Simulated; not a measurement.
In DFT-PBE with PAW potentials, Fe3Si in the cubic phase (Fm-3m; Fe on 8c, Fe on 4b, Si on 4a) relaxes to a = 5.602 Å. Against the elements it lies at -0.32 eV/atom, with no fitted shifts.

Electronic character: metallic (no gap). The magnetic state found is ferromagnetic. The net moment is 1.25 μB per atom.

An equation-of-state fit gives a bulk modulus of 209 GPa. The elastic constants imply a Debye temperature near 535 K. Bader charges are Fe -0.13 to +0.25, Si +0.01 e.

The first step of the workflow began from a Materials Project structure, measured or hypothetical; the Crystallography Open Database files this formula in space group No. 225, but the cells were not matched. Its standing as an ambient phase is unchecked. Symmetry was held in the PBE relaxation; its stability against distortions is not shown here. Magnetic state: ferromagnetic, chosen from 3 collinear starts compared on coarse meshes (ties went to the first, and starts can fall back to one state), not a proven ground state. As this level gives no gap, shear constants depend on the k-mesh and smearing (Fermi–Dirac, 0.1 eV here). On the denser mesh and wider smearing of the elastic run this cell carries a stress of 0.4 GPa. The references are the lowest solids computed at this level, not always the standard phases.

Potentials: the later of the program's two PAW sets.
